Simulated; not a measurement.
**BaLiF₃: do energies and stresses tell the same story?**

Computed with DFT PBE, scalar-relativistic, plane waves, PAW.

Settings: cutoff 420 eV, Γ-centred mesh 6×6×6 on the computed 5-atom cell, Gaussian smearing of 0.02 eV; no spin polarisation.

Relaxed cell: Pm-3m, a = 4.035 Å, b = 4.035 Å, c = 4.035 Å, α = 90.00°, β = 90.00°, γ = 90.00°, 5 atoms in the primitive cell. Whether it is the stable form of this composition wasn't checked.

Energies at zero smearing and pressures from the stress tensor, at volumes with shape and atoms relaxed:
| V (Å³/atom) | E − E(first) (meV/atom) | P (GPa) |
| --- | --- | --- |
| 11.560 | 0.00 | 11.78 |
| 11.954 | -24.20 | 8.05 |
| 12.348 | -40.09 | 4.91 |
| 12.742 | -48.86 | 2.27 |
| 13.136 | -51.62 | 0.04 |
| 13.530 | -49.34 | -1.84 |
| 13.924 | -42.87 | -3.43 |
| 14.450 | -28.59 | -5.17 |

Problem. Check P = −dE/dV between neighbouring volumes, and get the bulk modulus from the pressures alone.

Solution. With 1 eV/Å³ = 160.2 GPa:
| middle V (Å³/atom) | −ΔE/ΔV (GPa) | mean P (GPa) |
| --- | --- | --- |
| 11.757 | 9.838 | 9.915 |
| 12.151 | 6.462 | 6.481 |
| 12.545 | 3.566 | 3.593 |
| 12.939 | 1.122 | 1.158 |
| 13.333 | -0.926 | -0.899 |
| 13.727 | -2.632 | -2.636 |
| 14.187 | -4.354 | -4.300 |

The two differ by 0.08 GPa at most. Around V = 13.136 Å³/atom, the two neighbours give B = −V ΔP/ΔV = 13.136 × 4.11 / 0.788 = 68.6 GPa, against B0 = 68.1 GPa from the Birch–Murnaghan fit of the energies.

Symmetry holds off the tilts and polar distortions that many cubic perovskites undergo.

Wall-clock times with 5 atoms in the input, where recorded: PBE single point (8 runs), 1.8 to 24 s each; PBE cell relaxation, 12 s. They ran on one thread of Arm Neoverse V1. Launch command: `dft run input.yaml --threads 1 --pin off --max-ram 2560MiB --backend cpu --events-out ev --progress --plain --runs-dir out`. This isn't a like-for-like benchmark. The hosts were shared with other jobs. The program was a development build.
